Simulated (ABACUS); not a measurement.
Worked example: self-consistent single point of Ge (P1, 8 atoms in the cell; from Materials Project mp-1091415, changed as shown) in ABACUS.

Level of theory: PBEsol, PseudoDojo 0.4 standard norm-conserving PBEsol (tails mended) pseudopotentials (plane waves; ABACUS 3.10.1).

The change in words: atom 8 moved by -0.04 angstrom along x. Reference geometry (P6_3/mmc):
```xyz
8
Lattice="4.0031 0.0000 0.0000 -2.0016 3.4668 0.0000 0.0000 0.0000 13.1567" Properties=species:S:1:pos:R:3 pbc="T T T"
Ge     0.0000     0.0000     5.3528
Ge     0.0000     0.0000     7.8039
Ge     0.0000     0.0000    11.9312
Ge     0.0000     0.0000     1.2255
Ge     0.0000     2.3112     4.5267
Ge     2.0016     1.1556     8.6300
Ge     2.0016     1.1556    11.1051
Ge     0.0000     2.3112     2.0517
```

Reference input (self-consistent single point, DFT, PBEsol, plane waves, PseudoDojo 0.4 standard norm-conserving PBEsol (tails mended) pseudopotentials): KPT = MP 5 5 1 0 0 0; basis_type = pw; dft_functional = PBESOL; ecutwfc = 78 Ry; smearing_method = mp; smearing_sigma = 0.00734986 Ry; potentials = PseudoDojo 0.4 standard norm-conserving PBEsol (tails mended); symmetry = 1; symmetry_prec = 1e-05; ks_solver = dav; scf_nmax = 100; scf_thr = 1.0e-09 Ry. This run's input differs from it in these lines:

```diff
@@ -44,3 +44,3 @@
    0.6666670000    0.3333330000    0.8440600000
-   0.3333330000    0.6666670000    0.1559400000
+   0.3233410000    0.6666670000    0.1559400000
 # file: KPT
```

Output (repeated stretches shortened):

```
 SELF-CONSISTENT
 -------------------------------------------
                                 init_chg = atomic

 PW ALGORITHM --------------- ION=   1  ELEC=   1--------------------------------

 Notice: Threshold on eigenvalues was too large.

 Density error is 0.133403715651
                          Error Threshold = 0.000118169813578
 E_KohnSham     -1427.2017450382     -19418.0759280631
 E_Fermi        0.6645834317         9.0421214669

 PW ALGORITHM --------------- ION=   1  ELEC=   2--------------------------------

 Density error is 0.0122780843688
                          Error Threshold = 0.000119110460403
   [... lines left out ...]

 Density error is 1.00691188062e-09
                          Error Threshold = 3.16240979381e-11
 E_KohnSham     -1427.2041140741     -19418.1081604496
 E_Fermi        0.6869821488         9.3468716479

 PW ALGORITHM --------------- ION=   1  ELEC=   9--------------------------------

 Density error is 1.08443497777e-10
                          Error Threshold = 8.99028464838e-13
 E_KohnSham     -1427.2041140744     -19418.1081604540
 E_KS(sigma->0) -1427.2040787331     -19418.1076796104
 E_entropy(-TS) -0.0001060240        -0.0014425306
 E_Fermi        0.6869821908         9.3468722197
 charge density convergence is achieved
 final etot is -19418.10816 eV
 EFERMI = 9.3468722197 eV

 STATE ENERGY(eV) AND OCCUPATIONS    NSPIN == 1
   [... 65 lines left out ...]

 TOTAL-FORCE (eV/Angstrom)
                       Ge1         0.0220807544         0.0005752198         0.0751939540
                       Ge2        -0.0083758146         0.0000178016        -0.0740474307
                       Ge3        -0.0313040352        -0.0006122140         0.0747757612
                       Ge4        -0.3532343710         0.0200034996        -0.0926281036
                       Ge5        -0.0380240236         0.0005089609        -0.0565911021
                       Ge6        -0.0005816590        -0.0004204564         0.0529048490
                       Ge7         0.0316300871         0.0004761785        -0.0535339438
   [... lines left out ...]

 TOTAL-STRESS (KBAR)
        11.7007798741        -2.9919055799         2.2453135095
        -2.9919055800        11.5180229292        -0.0895216966
         2.2453135095        -0.0895216966        -9.6888530907
 TOTAL-PRESSURE: 4.509983 KBAR

 --------------------------------------------
 !FINAL_ETOT_IS -19418.1081604539576801 eV
 --------------------------------------------
```

The run converged in 9 iterations. Against the reference run the free energy stays essentially unchanged (within 1 meV/atom), the pressure stays at 0.45 GPa and the largest force goes from 0.080 to 0.386 eV/Å.

The structure comes from a collection of computed structures, made at another level of theory; the collection holds predicted forms beside known ones. No clean gap shows at this smearing width and mesh (spacing up to 0.48 Å⁻¹); the mesh is coarse for partly filled bands, so the values carry mesh errors. Semi-local functionals can close small gaps.

Cost on one core: roughly 2.1 core-minutes.

“Tails mended”: in these copies of the files the far tail of each local potential was reset to the Coulomb form.
